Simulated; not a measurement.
Each is relaxed and computed with plane-wave PAW PBE. Which is the only one with a gap?
A) AlN, wurtzite
B) AlAs, P4_2/mmc (Al on 2c, As on 2e)
C) AlRu2C, P6_3/mmc (Al on 2d, Ru on 4f, C on 2a)
D) AlP, P4_2/mmc (Al on 2c, P on 2e)

A, AlN, wurtzite. AlN: gap 4.03 eV (direct); AlAs: metal; AlRu2C: metal; AlP: metal. Constructed cells (a structure type filled with these elements, in neither database checked): AlAs, P4_2/mmc (Al on 2c, As on 2e); AlP, P4_2/mmc (Al on 2c, P on 2e). Typed or built starts, not in the databases checked: AlRu2C, P6_3/mmc (Al on 2d, Ru on 4f, C on 2a). Not the usual ambient phase: AlAs, P4_2/mmc (Al on 2c, As on 2e); AlP, P4_2/mmc (Al on 2c, P on 2e). All cells were relaxed under the symmetry of their starts (and spin orders); stability against distortions was not tested throughout. Rows with no word on spin ran without spin polarisation. Spin–orbit coupling is left out wherever it is not named.

Potentials: the later of the program's two PAW sets.
